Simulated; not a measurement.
The following input was run with an electronic-structure code.

```yaml
crystal:
  lattice:
    - [4.5393336864, 0.0, 0.0]
    - [0.0, 4.5393336864, 0.0]
    - [0.0, 0.0, 4.5393336864]
  atoms:
    - { symbol: Mg, position: [0.5, 0.5, 0.0] }
    - { symbol: Mg, position: [0.5, 0.0, 0.5] }
    - { symbol: Mg, position: [0.0, 0.5, 0.5] }
    - { symbol: Hf, position: [0.0, 0.0, 0.0] }
basis:
  ecutwfc: 420
kpoints:
  mp_grid: { grid: [10, 10, 10] }
hamiltonian:
  xc: pbe
scf:
  occupations: { method: gaussian, width: 0.1 }
output:
  forces: true
  stress: true
  eigenvalues: true
```

Command:
```bash
dft run input.yaml --threads 1 --pin off --max-ram 1331MiB --backend cpu --events-out ev --progress --plain --runs-dir out
```

Computed with an electronic-structure code, DFT PBE, scalar-relativistic, plane waves, PAW.

Abridged output:

```
Pseudopotentials: kind: paw
Pseudopotential: Mg, paw, valence charge 10, recommended cutoff 420 eV (normal)
Pseudopotential: Hf, paw, valence charge 26, recommended cutoff 420 eV (normal)
Functional definition: PBE
Crystal: 4 atoms, lattice volume = 93.535 Å³
Basis set: ecut = 420 eV, 1839 PW (Γ), exchange–correlation on 64×64×64 points (8 copies of the dense FFT grid, shifted against one another)
Bands: 34, of which v1, the nominal top of the filled ones, is band 28 counted from 1 (27 counted from 0)
Symmetry: 48 space group operations
Space group: Pm-3m (ITA 221), of the structure as read, at distance tolerance 4.5e-5 Å
k-points: 56 of 1000
Initial density: superposition of atomic densities (neutral atoms: chi_scale 0, normalization atom), corrected by the library's trained network
Initial wavefunctions: pseudopotential atomic-orbital guess
Functional: x = pbe(κ = 0.804, μ = 0.21951497), c = pbe(β = 0.06672455)
SCF iter   1: F=—  HF=-21492.151098 eV  |F-HF|=—  |Δ(HF+E_count)|=         —  Δρ=1.63e-3  dr2=6.73e-3  ethr=1.77e-3  ⟨swp⟩=6.0  Hψ=8175  notcnv=0
SCF iter   2: F=—  HF=-21492.150062 eV  |F-HF|=—  |Δ(HF+E_count)|=   1.04e-3  Δρ=9.12e-4  dr2=2.00e-3  ethr=1.20e-5  ⟨swp⟩=1.0  Hψ=2367  notcnv=0  defer=1
SCF iter   3: F=—  HF=-21492.149924 eV  |F-HF|=—  |Δ(HF+E_count)|=   1.38e-4  Δρ=2.79e-4  dr2=1.88e-4  ethr=3.58e-6  ⟨swp⟩=2.0  Hψ=2521  notcnv=0  defer=1
SCF iter   4: F=—  HF=-21492.149796 eV  |F-HF|=—  |Δ(HF+E_count)|=   1.28e-4  Δρ=2.08e-4  dr2=8.28e-5  ethr=3.35e-7  ⟨swp⟩=2.0  Hψ=3250  notcnv=0  defer=1
SCF iter   5: F=—  HF=-21492.149773 eV  |F-HF|=—  |Δ(HF+E_count)|=   2.31e-5  Δρ=4.72e-5  dr2=4.83e-6  ethr=1.48e-7  ⟨swp⟩=2.0  Hψ=2190  notcnv=0  defer=1
SCF iter   6: F=—  HF=-21492.149772 eV  |F-HF|=—  |Δ(HF+E_count)|=   1.23e-6  Δρ=2.08e-5  dr2=5.36e-7  ethr=8.62e-9  ⟨swp⟩=2.1  Hψ=3252  notcnv=0  defer=1
SCF iter   7: F=—  HF=-21492.149771 eV  |F-HF|=—  |Δ(HF+E_count)|=   4.45e-7  Δρ=5.87e-6  dr2=3.86e-8  ethr=1.79e-10  ⟨swp⟩=8.1  Hψ=7930  notcnv=0
SCF iter   8: F=-21492.149771 eV  HF=-21492.149771 eV  |F-HF|=2.86e-9  |Δ(HF+E_count)|=  7.93e-10  Δρ=2.35e-6  dr2=7.56e-9  ethr=6.90e-11  ⟨swp⟩=4.0  Hψ=5688  notcnv=0
SCF 1 converged in 8 iterations: F = -21492.149771 eV  dr2 = 7.56e-9
SCF converged after 8 iterations
Free energy (F): -21492.149771 eV
Harris-Foulkes:  -21492.149771 eV  (|F-HF|=2.86e-9)
Internal energy: -21492.134181 eV  (E = F + TS)
E sigma→0 (E₀):  -21492.141976 eV
Entropy (-TS):   -0.015591 eV (-3.898 meV/atom)
Fermi energy:    8.485490 eV
--- Per-component energies (eV) ---
  E_band       = -1240.141816
  E_kinetic    = 643.310433
  E_local      = -11311.390600  (includes V_loc(G=0)·N_el)
  E_nonlocal   = -958.673798
  E_hartree    = 4707.928163
  E_xc         = -382.931569
  E_vxc        = -373.035338  (∫ρ·V_xc dr)
  E_paw        = -7802.452976  (= ΣΔE_a)
  E_vpaw       = 1343.793973  (= ΣTr[D̂ρ^β])
  E_aug_tail   = -0.000011  (compensation charges beyond the density's cutoff)
  E_ewald      = -6387.923823
  E_smearing   = -0.015591  (= −TS)
--- Forces (eV/Å), atoms counted from 1 ---
  atom   1  Mg     0.00000000     0.00000000     0.00000000
  atom   2  Mg     0.00000000     0.00000000     0.00000000
  atom   3  Mg     0.00000000     0.00000000     0.00000000
  atom   4  Hf     0.00000000     0.00000000     0.00000000
--- Stress (GPa, compression-positive) ---
       -3.374069       0.000000       0.000000
        0.000000      -3.374069       0.000000
        0.000000       0.000000      -3.374069
  P = ⅓ Tr σ = -3.3741 GPa (-33.741 kbar)
--- Band table (eV; the first three rows and the last of 56) ---
  k-point 0: bands = ["-66.7419", "-66.7393", "-66.7393", "-54.0573", "-33.5236", "-33.5236", "-33.5236", "-33.4794", "-33.4794", "-33.4794", "-33.4789", "-33.4789", "-33.4789", "-22.6554", "-22.6554", "-22.6554", "-4.0425", "-4.0425", "-4.0425", "-4.0424", "-4.0424", "-4.0424", "-4.0377", "1.9065", "7.4077", "7.4077", "9.0608", "9.0608", "9.0608", "9.7084", "9.7084", "9.7084", "10.1197", "14.7450"]
  k-point 1: bands = ["-66.7419", "-66.7393", "-66.7393", "-54.0573", "-33.5235", "-33.5235", "-33.5234", "-33.4797", "-33.4795", "-33.4795", "-33.4790", "-33.4790", "-33.4789", "-22.6562", "-22.6554", "-22.6554", "-4.0426", "-4.0426", "-4.0425", "-4.0425", "-4.0424", "-4.0424", "-4.0377", "1.9879", "7.1574", "7.4466", "8.8192", "8.9080", "8.9080", "9.7254", "9.8899", "9.8899", "10.6746", "14.1902"]
  k-point 2: bands = ["-66.7417", "-66.7395", "-66.7393", "-54.0573", "-33.5232", "-33.5232", "-33.5228", "-33.4803", "-33.4797", "-33.4797", "-33.4791", "-33.4791", "-33.4790", "-22.6582", "-22.6553", "-22.6553", "-4.0430", "-4.0427", "-4.0425", "-4.0425", "-4.0421", "-4.0421", "-4.0378", "2.2300", "6.4356", "7.5541", "8.6540", "8.6540", "8.8654", "9.7706", "10.2329", "10.2329", "11.4628", "13.4285"]
  k-point 55: bands = ["-66.7402", "-66.7402", "-66.7402", "-54.0571", "-33.5384", "-33.5127", "-33.5127", "-33.4894", "-33.4894", "-33.4894", "-33.4718", "-33.4718", "-33.4718", "-22.6614", "-22.6614", "-22.6614", "-4.0431", "-4.0431", "-4.0431", "-4.0414", "-4.0414", "-4.0414", "-4.0387", "6.3943", "6.3943", "6.3943", "7.2063", "7.7034", "7.7034", "7.7034", "8.1028", "10.7439", "10.7439", "13.1110"]
```

The run converged.

Spin–orbit coupling is left out, which can shift energies with elements as heavy as these.

The PBE single point behind this (4 atoms in its input) took 17 s (wall time) on one thread (processor not recorded). The program was a development build.
